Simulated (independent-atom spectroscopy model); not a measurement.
GdPd₃: photoelectron survey

Material: GdPd₃, density 11.649 g/cm³ (from a cell in the Crystallography Open Database). Peak areas are calculated for a homogeneous solid (computed cross sections, dipole angular factors, TPP-2M paths, tabulated binding energies of the elements, no chemical shifts). The TPP-2M gap parameter is set to 0, which shortens the paths if the solid is an insulator. At this photon energy non-dipole terms are ignored and TPP-2M is extrapolated. Listed are full shells bound by more than 14 eV, with kinetic energy above 150 eV and area above 1 % of the strongest (a doublet is listed only if both partners pass the cuts on binding and kinetic energy, and then whole if its stronger partner passes 1 %); Auger lines and the 2s levels of N, O and F are left out, and shallow levels are bands in real solids.

Conditions: photon energy 2984.3 eV, 45° between source and analyser.

Peaks as binding energy (eV) (assignment, relative intensity): 20.0 (Gd 5p, 4.8), 36.0 (Gd 5s, 1.6), 50.9 (Pd 4p3/2, 17.3), 55.7 (Pd 4p1/2, 9.4), 87.1 (Pd 4s, 9.6), 142.6 (Gd 4d, 38.5), 271.0 (Gd 4p3/2, 20.4), 286.0 (Gd 4p1/2, 10.5), 335.2 (Pd 3d5/2, 63.8), 340.5 (Pd 3d3/2, 44.4), 378.6 (Gd 4s, 8.3), 532.3 (Pd 3p3/2, 96.7), 559.9 (Pd 3p1/2, 51.3), 671.6 (Pd 3s, 41.6), 1189.6 (Gd 3d5/2, 100.0), 1221.9 (Gd 3d3/2, 70.0), 1544.0 (Gd 3p3/2, 56.6), 1688.0 (Gd 3p1/2, 25.9), 1881.0 (Gd 3s, 15.3).
